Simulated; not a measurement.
Input file for the program:

Input:
```yaml
crystal:
  lattice:
    - [0.0, 2.7776609382, 2.7776609382]
    - [2.7776609382, 0.0, 2.7776609382]
    - [2.7776609382, 2.7776609382, 0.0]
  atoms:
    - { symbol: Be, position: [0.0, 0.0, 0.0] }
    - { symbol: Te, position: [0.75, 0.75, 0.75] }
kpoints:
  mp_grid: { grid: [9, 9, 9] }
basis: { xc_grid: 2 }
hamiltonian:
  xc: lda
  pseudopotentials: { paw: { folder: ./paw }, kind: paw }
scf:
  occupations: { method: gaussian, width: 0.01 }
relax:
  f_tol: 0.002
  max_steps: 60
  cell: { stress_tol: 0.008 }
output: { eigenvalues: true }
```

Output (shortened):

```
Pseudopotential: Be, paw, valence charge 2
Pseudopotential: Te, paw, valence charge 16
Functional definition: SPW92
Crystal: 2 atoms, lattice volume = 42.862 Å³
Basis set: ecut = 420 eV, 869 PW (Γ), exchange–correlation on 54×54×54 points (8 copies of the dense FFT grid, shifted against one another)
Bands: 13, of which v1, the nominal top of the filled ones, is band 9 counted from 1 (8 counted from 0)
Symmetry: 24 space group operations
Space group: F-43m (ITA 216), of the structure as read, at distance tolerance 3.5e-5 Å
k-points: 35 of 729 (time reversal used)
SCF iter   1: F=—  HF=-6916.416437 eV  |F-HF|=—  |Δ(HF+E_count)|=         —  Δρ=3.20e-2  dr2=5.59e-1  ethr=3.10e-3  ⟨swp⟩=7.3  Hψ=3331  notcnv=0
preconditioner: auto → none
SCF iter   2: F=—  HF=-6916.237217 eV  |F-HF|=—  |Δ(HF+E_count)|=   1.79e-1  Δρ=1.17e-2  dr2=5.48e-2  ethr=3.10e-3  ⟨swp⟩=2.1  Hψ=878  notcnv=0
SCF iter   3: F=—  HF=-6916.225521 eV  |F-HF|=—  |Δ(HF+E_count)|=   1.17e-2  Δρ=2.37e-3  dr2=1.43e-3  ethr=3.04e-4  ⟨swp⟩=2.4  Hψ=751  notcnv=0
SCF iter   4: F=—  HF=-6916.225416 eV  |F-HF|=—  |Δ(HF+E_count)|=   1.05e-4  Δρ=7.32e-4  dr2=1.43e-4  ethr=7.97e-6  ⟨swp⟩=3.0  Hψ=1018  notcnv=0
SCF iter   5: F=—  HF=-6916.225402 eV  |F-HF|=—  |Δ(HF+E_count)|=   1.41e-5  Δρ=1.09e-4  dr2=2.68e-6  ethr=7.96e-7  ⟨swp⟩=3.0  Hψ=868  notcnv=0
SCF iter   6: F=—  HF=-6916.225402 eV  |F-HF|=—  |Δ(HF+E_count)|=   6.46e-8  Δρ=6.97e-6  dr2=1.06e-8  ethr=5.56e-10  ⟨swp⟩=4.5  Hψ=2137  notcnv=0
SCF iter   7: F=-6916.225402 eV  HF=-6916.225402 eV  |F-HF|=6.37e-11  |Δ(HF+E_count)|=  7.55e-10  Δρ=6.83e-7  dr2=1.83e-10  ethr=5.88e-11  ⟨swp⟩=2.1  Hψ=1519  notcnv=0
SCF 1 converged in 7 iterations: F = -6916.225402 eV  dr2 = 1.83e-10
relax step   1: F+E_penalty+E_count = -6916.22540164 eV  Δ(F+E_penalty+E_count) = +0.000e0 eV  max|allowed force component| = 1.156e-16 eV/Å  Δτ_max = 0.0000 Å  P = -0.023 GPa  Ω = 42.862 Å³  (7 SCF iters, dr2 threshold 1.00e-7 eV, accepted)
Crystal: 2 atoms, lattice volume = 42.841 Å³
iter 1 solved again at ethr=5.34e-9 eV; its pass at ethr=3.10e-3 eV (dr2=9.61e-7 eV) is discarded
SCF iter   1: F=—  HF=-6916.225407 eV  |F-HF|=—  |Δ(HF+E_count)|=         —  Δρ=3.59e-5  dr2=1.05e-6  ethr=5.34e-9  ⟨swp⟩=2.0  Hψ=3726  notcnv=0
preconditioner: auto → none
SCF iter   2: F=—  HF=-6916.225407 eV  |F-HF|=—  |Δ(HF+E_count)|=   3.69e-7  Δρ=8.27e-6  dr2=5.16e-8  ethr=5.34e-9  ⟨swp⟩=2.0  Hψ=551  notcnv=0
SCF iter   3: F=—  HF=-6916.225407 eV  |F-HF|=—  |Δ(HF+E_count)|=   1.18e-8  Δρ=2.26e-6  dr2=2.31e-9  ethr=2.87e-10  ⟨swp⟩=2.3  Hψ=660  notcnv=0
SCF iter   4: F=-6916.225407 eV  HF=-6916.225407 eV  |F-HF|=3.18e-11  |Δ(HF+E_count)|=  1.27e-11  Δρ=7.46e-7  dr2=1.55e-10  ethr=7.32e-12  ⟨swp⟩=5.4  Hψ=1649  notcnv=0
SCF 2 converged in 4 iterations: F = -6916.225407 eV  dr2 = 1.55e-10
relax step   2: F+E_penalty+E_count = -6916.22540694 eV  Δ(F+E_penalty+E_count) = -5.301e-6 eV  max|allowed force component| = 5.696e-17 eV/Å  Δτ_max = 0.0000 Å  P = +0.008 GPa  Ω = 42.841 Å³  energy of the carried Pulay correction = +4.318e-6 eV  (4 SCF …
Crystal: 2 atoms, lattice volume = 42.841 Å³
iter 1 solved again at ethr=1.98e-6 eV; its pass at ethr=3.10e-3 eV (dr2=3.57e-4 eV) is discarded
SCF iter   1: F=—  HF=-6916.225396 eV  |F-HF|=—  |Δ(HF+E_count)|=         —  Δρ=4.86e-6  dr2=4.27e-9  ethr=1.98e-6  ⟨swp⟩=2.7  Hψ=4542  notcnv=0
preconditioner: auto → none
SCF iter   2: F=—  HF=-6916.225396 eV  |F-HF|=—  |Δ(HF+E_count)|=   2.02e-7  Δρ=2.67e-6  dr2=1.16e-9  ethr=2.37e-11  ⟨swp⟩=4.0  Hψ=1166  notcnv=0
SCF iter   3: F=—  HF=-6916.225396 eV  |F-HF|=—  |Δ(HF+E_count)|=  2.21e-10  Δρ=1.73e-6  dr2=4.80e-10  ethr=6.45e-12  ⟨swp⟩=1.0  Hψ=455  notcnv=0
SCF iter   4: F=—  HF=-6916.225396 eV  |F-HF|=—  |Δ(HF+E_count)|=  9.19e-11  Δρ=3.34e-7  dr2=2.02e-11  ethr=2.67e-12  ⟨swp⟩=2.0  Hψ=639  notcnv=0
SCF iter   5: F=—  HF=-6916.225396 eV  |F-HF|=—  |Δ(HF+E_count)|=  3.64e-12  Δρ=4.45e-8  dr2=5.32e-13  ethr=1.12e-13 (applied; sched 1.00e-12)  ⟨swp⟩=2.3  Hψ=733  notcnv=0
SCF iter   6: F=-6916.225396 eV  HF=-6916.225396 eV  |F-HF|=1.82e-12  |Δ(HF+E_count)|=    0.00e0  Δρ=3.26e-8  dr2=1.95e-13  ethr=1.00e-12  ⟨swp⟩=4.9  Hψ=1511  notcnv=0
SCF 3 converged in 6 iterations: F = -6916.225396 eV  dr2 = 1.95e-13
relax step   3: F+E_penalty+E_count = -6916.22539557 eV  Δ(F+E_penalty+E_count) = +1.137e-5 eV  max|allowed force component| = 6.939e-17 eV/Å  Δτ_max = 0.0000 Å  P = +0.007 GPa  Ω = 42.841 Å³  stress off target by 7.48e-3 GPa  SCF on the basis re-selected at …
basis re-selected at this cell: Δ(F+E_penalty+E_count) = +1.137e-5 eV, ΔP =  0.000 GPa vs the last step
the relaxation is at rest under the 24 symmetry operations that the run kept from its start: a minimum is not shown …
SCF converged after 6 iterations
Free energy (F): -6916.225396 eV
Harris-Foulkes:  -6916.225396 eV  (|F-HF|=1.82e-12)
Internal energy: -6916.225396 eV  (E = F + TS)
E sigma→0 (E₀):  -6916.225396 eV
Fermi energy:    8.613928 eV
--- Per-component energies (eV) ---
  E_band       = -263.946150
  E_kinetic    = 194.426881
  E_local      = -1710.900563  (includes V_loc(G=0)·N_el)
  E_nonlocal   = 77.740719
  E_hartree    = 851.944694
  E_xc         = -141.438192
  E_vxc        = -122.511369  (∫ρ·V_xc dr)
  E_paw        = -4576.992142  (= ΣΔE_a)
  E_vpaw       = -406.591278  (= ΣTr[D̂ρ^β])
  E_aug_tail   = 0.000069  (compensation charges beyond the density's cutoff)
  E_ewald      = -1611.715792
  E_core_change = 0.708929  (= ΣΔE_core)
  E_smearing   =  0.000000  (= −TS)
  E_closure    = 0.000000  (closes the sum)
  Σ components = -6916.225396   (vs F -6916.225396, Δ=0.00e0)
  [band-id]    e_kinetic+e_local+e_nonlocal+2·e_hartree+e_vxc+e_vpaw+e_augmentation_tail = -263.946151   (vs E_band -263.946150, Δ=-1.53e-6)
--- Forces (eV/Å), atoms counted from 1 ---
  atom   1  Be     0.00000000     0.00000000     0.00000000
  atom   2  Te     0.00000000     0.00000000     0.00000000
  max |Σ_I F_I| component: 1.94e-16 eV/Å
--- Stress (GPa, compression-positive) ---
        0.007482       0.000000       0.000000
        0.000000       0.007482       0.000000
        0.000000       0.000000       0.007482
  P = ⅓ Tr σ = 0.0075 GPa (0.075 kbar)
--- Band table (eV; the first three rows and the last of 35) ---
  k-point 0: bands = ["-28.5134", "-28.5134", "-28.5134", "-28.4967", "-28.4967", "-4.9273", "7.6969", "7.6969", "7.6969", "11.2835", "11.2835", "11.2835", "11.6908"]
  k-point 1: bands = ["-28.5131", "-28.5129", "-28.5129", "-28.4966", "-28.4966", "-4.8046", "6.5531", "7.4919", "7.4919", "11.2841", "11.5798", "11.5798", "12.7566"]
  k-point 2: bands = ["-28.5124", "-28.5118", "-28.5118", "-28.4964", "-28.4964", "-4.4578", "4.6835", "7.0821", "7.0821", "11.1208", "12.1016", "12.1016", "14.4936"]
  k-point 34: bands = ["-28.5111", "-28.5094", "-28.5057", "-28.4976", "-28.4948", "-2.9977", "2.9378", "3.7973", "4.5582", "12.4910", "12.8236", "13.4264", "14.9880"]
--- Relaxed structure (2 steps of the walk, 2 accepted, 1 SCFs on fresh bases) ---
  F+E_penalty+E_count = -6916.22539557 eV   max|allowed force component| = 6.939e-17 eV/Å   (the final SCF, on the basis selected at the relaxed cell)
  cell:  # Å, volume = 42.8410 Å³
    - [0.0, 2.7772183967723643, 2.7772183967723643]
    - [2.7772183967723643, 0.0, 2.7772183967723643]
    - [2.7772183967723643, 2.7772183967723643, 0.0]
  atoms:
    - { symbol: Be, position: [0.0, 0.0, 0.0] }
    - { symbol: Te, position: [0.7500000000000001, 0.7500000000000001, 0.7500000000000001] }
```

Cost: around 7 core-seconds (rough) on shared cores.

Symmetry was held in the LDA relaxation. Spin–orbit coupling is left out wherever it is not named.

Potentials: the earlier of the program's two PAW sets. The files were generated under PBE; for other functionals the program regenerates the frozen cores, and for LDA and PBEsol the local potential too.

The program is a plane-wave DFT code.
